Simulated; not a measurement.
InAs (zinc blende, space group No. 216) under volume change, the unnamed program at the r²SCAN level (PAW), scaled uniformly.

| V (Å³/atom) | E − E(relaxed) (meV/atom) | P (GPa) | gap on the k-mesh (eV) |
|---|---|---|---|
| 25.925 | 49.7 | 6.79 | 0.60 |
| 26.780 | 20.8 | 4.13 | 0.42 |
| 27.634 | 4.9 | 1.89 | 0.25 |
| 28.489 | 0.0 | 0.00 | 0.08 |
| 29.344 | 4.2 | -1.54 | 0.00 |
| 30.198 | 16.1 | -2.88 | 0.00 |
| 31.053 | 34.6 | -4.01 | 0.00 |

Task: What does a third-order Birch–Murnaghan fit give for V₀, B₀ and B′?

Result: V₀ = 28.50 Å³/atom, B₀ = 57.2 GPa, B′ = 4.8.

Space group F-43m (zinc blende). The r²SCAN relaxation kept the symmetry of its start; phonons on a q-mesh show no instability. Scalar-relativistic: spin–orbit coupling is off unless named, which matters more the heavier the elements.

Potentials: the later of the program's two PAW sets.
